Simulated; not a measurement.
### Question
Each is relaxed and computed with plane-wave PAW r²SCAN. Which is the only one with a gap?
A) Lu2C, R-3m (Lu on 6c, C on 3b)
B) NiCl2, R-3m (Ni on 3a, Cl on 6c)
C) Ti2HC, R-3m (Ti on 6c, H on 3a, C on 3b)
D) KCd4As3, R-3m (Pearson symbol hR8)

### Answer
B, NiCl2, R-3m (Ni on 3a, Cl on 6c). NiCl2: gap 2.27 eV (indirect); KCd4As3: metal; Ti2HC: metal; Lu2C: metal. Spin orders computed, not proven ground states: NiCl2, R-3m (Ni on 3a, Cl on 6c) ferromagnetic. Standing as an ambient phase not checked: NiCl2, R-3m (Ni on 3a, Cl on 6c); KCd4As3, R-3m (Pearson symbol hR8); Ti2HC, R-3m (Ti on 6c, H on 3a, C on 3b); Lu2C, R-3m (Lu on 6c, C on 3b). Weakly bound layers, chains or molecules computed without a dispersion correction, so cells and soft constants are ill determined: NiCl2, R-3m (Ni on 3a, Cl on 6c). All cells were relaxed under the symmetry of their starts (and spin orders); stability against distortions was not tested throughout. Rows with no word on spin ran without spin polarisation. Spin–orbit coupling is left out wherever it is not named.

Potentials: the later of the program's two PAW sets.
